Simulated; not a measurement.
# Computed properties of Co$_{3}$Mo

Co3Mo:
```xyz
16
Lattice="4.1323 0.0000 0.0000 0.0000 5.1191 0.0000 0.0000 0.0000 8.7166" Properties=species:S:1:pos:R:3 pbc="T T T"
Co     1.0331     3.8627     8.0086
Co     3.0992     1.2563     0.7080
Co     3.0992     2.5595     2.9555
Co     1.0331     2.5595     5.7611
Co     1.0331     1.2563     8.0086
Co     3.0992     3.8627     0.7080
Mo     1.0331     2.5595     1.4681
Mo     3.0992     2.5595     7.2485
Co     1.0331     1.3032     3.6503
Co     3.0992     3.8159     5.0663
Co     3.0992     0.0000     7.3138
Co     1.0331     0.0000     1.4028
Co     1.0331     3.8159     3.6503
Co     3.0992     1.3032     5.0663
Mo     1.0331     0.0000     5.8264
Mo     3.0992     0.0000     2.8902
```
The run is spin-polarised; directions of the spins, atom by atom: ↑ ↑ ↓ ↓ ↑ ↑ 0 0 ↓ ↓ ↑ ↑ ↓ ↓ 0 0.

Space group Cmcm (No. 63); conventional cell a = 5.1191 Å, b = 8.7166 Å, c = 4.1323 Å, α = 90.00°, β = 90.00°, γ = 90.00°.

Method: r²SCAN in a plane-wave PAW code. Geometry: relaxed at this level of theory. Other levels are named where they apply.

Cell and energy:

* **Volume per atom**: 11.52 Å³
* **Density**: 9.83 g/cm³
* **Formation energy from the elements (no fitted shifts)**: 102 meV/atom

Electronic structure:

* **Electronic character**: metallic (no gap)
* **Density of states at the Fermi level**: 0.69 states/eV per atom (mean over ±0.08 eV)

Magnetism:

- Magnetic order = antiferromagnetic
- Net moment = 0.00 μB per atom

Charges:

Bader charges: Co -0.22, Mo +0.65 e

The first step of the workflow began from a Materials Project structure, measured or hypothetical; the Crystallography Open Database files this formula in space group No. 194, but the cells were not matched. Whether it is the stable phase at ambient conditions was not checked. The cell lies within 0.15 Å of space group P6_3/mmc, so the lower symmetry may be a remainder of the relaxation or due to the spin order. Symmetry was held in the r²SCAN relaxation, as lowered by the spin order; its stability against distortions is not shown here. The final state is antiferromagnetic, chosen from 4 collinear starts compared on coarse meshes (ties went to the first, and starts can fall back to one state), not a proven ground state. Other orbital occupations within this spin state were not tried. For itinerant 3d metals, meta-GGAs of the SCAN family and hybrids are commonly reported to give too large moments. Point labels and valley counts follow the cell and symmetry of the run, lower than the named group. Axis ratios of metals converge slowly with the k-mesh, so a and c are less sure than the volume. The references are the lowest solids computed at this level, not always the standard phases. Spin–orbit coupling is left out wherever it is not named.

Potentials: the later of the program's two PAW sets.
